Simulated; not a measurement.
CdIn₂Te₄ in space group I-4 (No. 82; Cd on 2a, In on 2b, In on 2c, Te on 8g), DFT-PBE with PAW potentials. The conduction-band minimum lies at Γ, with 1 equivalent valley. Second derivatives d²E/dk² of the lowest band at one valley (eV·Å²), along Cartesian directions:

```json
[
 {"direction": "[100]", "d²E/dk²": "85.62"},
 {"direction": "[010]", "d²E/dk²": "85.62"},
 {"direction": "[001]", "d²E/dk²": "61.53"},
 {"direction": "[110]", "d²E/dk²": "85.52"},
 {"direction": "[101]", "d²E/dk²": "73.52"},
 {"direction": "[011]", "d²E/dk²": "73.52"}
]
```

Task: Find the principal effective masses, the density-of-states mass and the conductivity mass.

Result: Off-diagonal terms follow from H_xy = H[110] − (H_xx + H_yy)/2, and m*/mₑ = 7.620 eV·Å² over each eigenvalue: 0.089, 0.089, 0.12. One valley's DOS mass (m₁m₂m₃)^(1/3) = 0.099, conductivity mass 3/(Σ 1/mᵢ) = 0.098 mₑ.

Task: What effective density of states Nc follows at 300 K for parabolic valleys?

Result: Nc = 2.509e19 × 1 × (0.099)^(3/2) ≈ 7.8e17 cm⁻³.

The workflow started from an entry of the Crystallography Open Database (COD). Its standing as an ambient phase is unchecked. Symmetry was held in the PBE relaxation; its stability against distortions is not shown here. Scalar-relativistic: spin–orbit coupling is off unless named, which matters more the heavier the elements.

Potentials: the later of the program's two PAW sets.

Edges and masses are those of Kohn–Sham bands, whose gap is no quasiparticle gap.
